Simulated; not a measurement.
## Relaxation of Co2SeS

Level of theory: DFT PBE, scalar-relativistic, plane waves, PAW. Settings: 420 eV cutoff, 12×12×10 k-mesh, Gaussian smearing of 0.10 eV, no spin polarisation.

What was changed in Mg2SeS: Mg → Co on all its sites, cell and atoms relaxed.

Command:

```bash
dft run input.yaml --threads 1 --pin off --max-ram 2560MiB --backend cpu --events-out ev --progress --plain --runs-dir out
```

Input:

```yaml
crystal:
  lattice:
    - [3.6962389674, 0.0, 0.0]
    - [0.0, 3.6962389674, 0.0]
    - [0.0, 0.0, 4.8589612761]
  atoms:
    - { symbol: Co, position: [0.5, 0.0, 0.7076431184] }
    - { symbol: Co, position: [0.0, 0.5, 0.2923568816] }
    - { symbol: Se, position: [0.5, 0.5, 0.0] }
    - { symbol: S, position: [0.0, 0.0, 0.5] }
basis:
  ecutwfc: 420
kpoints:
  mp_grid: { grid: [12, 12, 10] }
hamiltonian:
  xc: pbe
scf:
  occupations: { method: gaussian, width: 0.1 }
output:
  forces: true
  stress: true
  eigenvalues: true
relax:
  adjacent_minimum: "off"
  f_tol: 0.01
  max_steps: 60
  cell: { stress_tol: 0.1 }
```

F is the free energy. Steps run on the plane waves of an earlier cell, but the last one, and at times one on the way, on a freshly chosen basis, so a repeated geometry can differ a little in energy.

Steps:

```
step F − F(1) (eV) largest force component (eV/Å) V (Å³/atom) P (GPa)
   1         0.0000                           0.018       16.596    -0.12
   2        -0.0010                           0.029       16.573    -0.04
   3        -0.0019                           0.030       16.537     0.05
   4        -0.0018                           0.047       16.522     0.17
   5        -0.0021                           0.001       16.542     0.01
   6        -0.0020                           0.001       16.542     0.01
```

Relaxed structure:

```cif
data_structure
_symmetry_space_group_name_H-M 'P 1'
_symmetry_Int_Tables_number 1
_cell_length_a 3.7185
_cell_length_b 3.7185
_cell_length_c 4.7854
_cell_angle_alpha 90.000
_cell_angle_beta 90.000
_cell_angle_gamma 90.000
_cell_volume 66.17
loop_
_atom_site_label
_atom_site_type_symbol
_atom_site_fract_x
_atom_site_fract_y
_atom_site_fract_z
_atom_site_occupancy
Co1 Co 0.50000 0.00000 0.70494 1
Co2 Co 0.00000 0.50000 0.29506 1
Se1 Se 0.50000 0.50000 0.00000 1
S1 S 0.00000 0.00000 0.50000 1
```

Symmetry: P-4m2, No. 115, tetragonal system. Conventional cell: a = 3.719 Å, b = 3.719 Å, c = 4.785 Å, α = 90.00°, β = 90.00°, γ = 90.00°. Co (site symmetry 2mm) has 2 S at 2.10 Å and 2 Se at 2.33 Å as nearest neighbours. Se (site symmetry -4m2) is surrounded by 4 Co at 2.33 Å. S (site symmetry -4m2) has 4 Co at 2.10 Å as nearest neighbours.

The run converged. The run took 3.2 min on 1 thread of Intel(R) Xeon(R) Platinum 8259CL CPU @ 2.50GHz (Skylake/Cascade Lake) (shared host), peak memory 0.6 GiB.